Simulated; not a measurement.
Ti$_{2}$N:
```xyz
6
Lattice="-2.0641 2.0641 4.4275 2.0641 -2.0641 4.4275 2.0641 2.0641 -4.4275" Properties=species:S:1:pos:R:3 pbc="T T T"
Ti     0.0000     0.0000     2.3808
Ti     2.0641     0.0000     0.1671
Ti     2.0641     0.0000     4.2604
Ti     0.0000     0.0000     6.4741
N      0.0000     0.0000     4.4275
N      2.0641     0.0000     2.2137
```

This is the r²SCAN-relaxed structure.

### Question
All from DFT-r²SCAN with PAW potentials, unless another level is named. Give the electronic character.

### Answer
metallic (no gap).

### Question
Next, the density of states at the Fermi level?

### Answer
0.41 states/eV per atom (mean over ±0.08 eV).

### Question
What about the formation energy from the elements (no fitted shifts)?

### Answer
-1.44 eV/atom.

Space group I4_1/amd (anti-anatase). The workflow started from an entry of the Crystallography Open Database (COD), which files this formula under 2 space groups. Whether it is the stable phase at ambient conditions was not checked. The cell was relaxed with r²SCAN under the symmetry of its start; whether a distortion lowers the energy is not shown. No spin polarisation was allowed. The references are the lowest solids computed at this level, not always the standard phases (solids in place of the gases).

Potentials: the later of the program's two PAW sets.
